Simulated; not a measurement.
HoSb:
```
HoSb
1.0
    0.00000     3.09732     3.09732
    3.09732     0.00000     3.09732
    3.09732     3.09732     0.00000
Ho Sb
1 1
Direct
  0.00000   0.00000   0.00000
  0.50000   0.50000   0.50000
```
The run started spin-polarised and ended ferromagnetic, with 3.96 μB per cell.

Relaxed with r²SCAN. Special points in fractions of this cell's reciprocal vectors: Γ (0.000, 0.000, 0.000); X (0.500, 0.000, 0.500); U (0.625, 0.250, 0.625); K (0.375, 0.375, 0.750); L (0.500, 0.500, 0.500); W (0.500, 0.250, 0.750).

Task: List the band energies nearest the Fermi level at these points for the unnamed program at the r²SCAN level (PAW).

Result: In eV from the Fermi level; about four levels below and three above (degenerate sets whole), none deeper than 8.9 eV; points with the same levels are listed once.

```csv
k,below,above
Γ ↑,-5.72 -4.48 -4.48 -4.48,0.79 0.79 0.79
X ↑,-3.06 -0.78 -0.78 -0.19,2.81 2.88 4.27 4.27
U ↑,-4.50 -4.50 -2.83 -2.81 -1.42,1.32 3.77 3.77
L ↑,-4.50 -4.50 -4.50 -4.47 -1.90 -1.90,3.48 3.48 3.64
W ↑,-4.50 -4.50 -2.52 -2.52 -2.43,2.79 2.79 2.91
Γ ↓,-2.74 -2.74 -2.74 -0.46 -0.46 -0.46,1.18 1.39 1.39 1.39
X ↓,-2.81 -2.81 -2.77 -0.85 -0.85,0.07 0.08 0.31 0.31
U ↓,-2.77 -2.67 -2.51 -1.29,0.08 0.08 0.14
L ↓,-2.77 -2.77 -2.74 -1.75 -1.75,0.07 0.10 0.10
W ↓,-2.80 -2.80 -2.36 -2.36 -2.14,0.07 0.07 0.11
```

Space group Fm-3m (rock salt). The first step of the workflow began from a Materials Project structure, measured or hypothetical; the Crystallography Open Database files this formula in space group No. 225, but the cells were not matched. Whether it is the stable phase at ambient conditions was not checked. The r²SCAN relaxation kept the symmetry of its start; its stability against distortions is not shown here. Magnetic state: ferromagnetic, the only order run, not a proven ground state. The cell computed holds one magnetic atom, so no antiferromagnetic order was within reach. Caveat: open 4f shells can settle in a state that is not the lowest. Other orbital occupations within this spin state were not tried. No Hubbard U is applied. Scalar-relativistic: spin–orbit coupling is off unless named, which matters more the heavier the elements.

Potentials: the later of the program's two PAW sets.
